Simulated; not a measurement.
# SnC, first-principles data

SnC:
```yaml
crystal:
  lattice:
    - [3.55331, 0.00000, 0.00000]
    - [-1.77666, 3.07726, 0.00000]
    - [0.00000, 0.00000, 5.81787]
  atoms:
    - { symbol: Sn, position: [0.33333, 0.66667, 0.00025] }
    - { symbol: C, position: [0.66667, 0.33333, 0.12475] }
    - { symbol: Sn, position: [0.66667, 0.33333, 0.50025] }
    - { symbol: C, position: [0.33333, 0.66667, 0.62475] }
```

Space group P6_3mc (No. 186), wurtzite; conventional cell a = 3.553 Å, b = 3.553 Å, c = 5.818 Å, α = 90.00°, β = 90.00°, γ = 120.00°.

Method: plane-wave PAW PBEsol. The cell and atoms are relaxed at this level. Other levels are named where they apply.

Cell and energy:

Volume per atom: 15.90 Å³
Density: 6.82 g/cm³
Formation energy from the elements (no fitted shifts): 75 kJ/mol of atoms

Electronic structure:

- Band gap = 0.96 eV (direct)
- Valence-band maximum = at Γ
- Conduction-band minimum = at Γ
- Electron effective mass = 0.086, 0.10, 0.10 mₑ (principal values)
- Electron effective mass with spin–orbit coupling = 0.087, 0.10, 0.10 mₑ (principal values)
- Hole effective mass, band 1 of 2 at the edge = 1.3 along x, 1.2 along z (mₑ)
- Hole effective mass, band 2 of 2 at the edge = 0.093 along x, 1.2 along z (mₑ)
- Hole effective mass with spin–orbit coupling = 0.19, 0.19, 1.3 mₑ (principal values)
- Gap with spin–orbit coupling = 0.95 eV

Mechanics:

Bulk modulus (Birch–Murnaghan fit): 135 GPa
Pressure derivative B′: 4.6
Elastic constants (relaxed ions, GPa): C11 = 268, C12 = 83.4, C13 = 54.7, C33 = 298, C44 = 74.8
Mechanical stability: stable (all eigenvalues of C positive)
Hill bulk and shear moduli: 136 and 89.7 GPa
Young's modulus: 221 GPa
Poisson's ratio: 0.23
Debye temperature from the elastic constants: 475 K
Piezoelectric stress constants (proper, relaxed ions, C/m²): e15 = e24 = 0.19, e31 = e32 = 0.30, e33 = -0.45

Dielectric response:

Electronic dielectric constant ε∞ (DFPT): 9.68 (xx = yy), 10.1 (zz)
Born charges (a third of the trace): Sn +2.86, C -2.86 e

Phonons:

Highest zone-centre frequency (without LO–TO term): 637 cm^-1
Zone-centre stability: no imaginary mode at Γ

The start of the workflow was typed in or built on a structure type; neither database checked (COD, Materials Project) lists it. Whether it is the stable phase at ambient conditions was not checked. The cell was relaxed with PBEsol under the symmetry of its start. Its formation energy is positive at this level, so the cell may be metastable or incomplete. Signs of piezoelectric constants follow the polarity of the cell as given. The references are the lowest solids computed at this level, not always the standard phases. Spin–orbit coupling is left out wherever it is not named.

Potentials: the earlier of the program's two PAW sets. The files were generated under PBE; for other functionals the program regenerates the frozen cores, and for LDA and PBEsol the local potential too.
